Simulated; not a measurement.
BaCdSbF in space group P4/nmm (No. 129; Ba on 2c, Cd on 2a, Sb on 2c, F on 2b) under volume change, the unnamed program at the r²SCAN level (PAW), shape and atoms relaxed at each volume.

```
V (Å³/atom)  E − E(relaxed) (meV/atom)  P (GPa)  gap on the k-mesh (eV)
-----------  -------------------------  -------  ----------------------
23.745                            32.3     4.79                    0.49
24.527                            13.5     2.93                    0.53
25.310                             3.2     1.35                    0.57
26.093                             0.0     0.00                    0.59
26.876                             2.9    -1.15                    0.59
27.659                            11.0    -2.13                    0.59
28.441                            23.4    -2.96                    0.59
```

Task: What does a third-order Birch–Murnaghan fit give for V₀, B₀ and B′?

Result: V₀ = 26.09 Å³/atom, B₀ = 41.4 GPa, B′ = 4.4.

The first step of the workflow began from a Materials Project structure, measured or hypothetical; the Crystallography Open Database files this formula in space group No. 129, but the cells were not matched. Its standing as an ambient phase is unchecked. The r²SCAN relaxation kept the symmetry of its start; its stability against distortions is not shown here. Spin–orbit coupling is left out wherever it is not named.

Potentials: the later of the program's two PAW sets.
